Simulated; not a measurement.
Al$_{3}$Ni$_{2}$:
```cif
data_Al3Ni2
_chemical_formula_sum 'Al3 Ni2'
_space_group_name_H-M_alt 'P-3m1'
_space_group_IT_number 164
_space_group_name_Hall '-P 3 2"'
_cell_length_a 3.96545
_cell_length_b 3.96545
_cell_length_c 4.80754
_cell_angle_alpha 90.000
_cell_angle_beta 90.000
_cell_angle_gamma 120.000
loop_
_atom_site_label
_atom_site_type_symbol
_atom_site_symmetry_multiplicity
_atom_site_Wyckoff_symbol
_atom_site_fract_x
_atom_site_fract_y
_atom_site_fract_z
_atom_site_occupancy
Al1 Al 1 a 0.00000 0.00000 0.00000 1
Al2 Al 2 d 0.66667 0.33333 0.35196 1
Ni1 Ni 2 d 0.33333 0.66667 0.14593 1
```

Relaxed with LDA.

Question: Decompose the optical modes at the zone centre into irreducible representations, and say which are infrared and Raman allowed.

Answer: Point group -3m: Γ_opt = 2A1g + 2A2u + 2Eg + 2Eu. Infrared: A2u, Eu. Raman: A1g, Eg.

Question: Assign frequencies (DFPT, LDA in a plane-wave PAW code).

Answer: Eg 206, A2u 223, A1g 235, Eu 240, Eg 306, A2u 361, Eu 374, A1g 392 cm⁻¹.

The first step of the workflow began from a Materials Project structure, measured or hypothetical; the Crystallography Open Database copy checked does not list it. Whether it is the stable phase at ambient conditions was not checked. The LDA relaxation kept the symmetry of its start; of distortions, only those at the zone centre were tested. No spin polarisation was allowed. As this level gives no gap, phonon frequencies hold no LO–TO term and depend on the k-mesh and smearing (Fermi–Dirac, 0.1 eV here).

Potentials: the later of the program's two PAW sets.
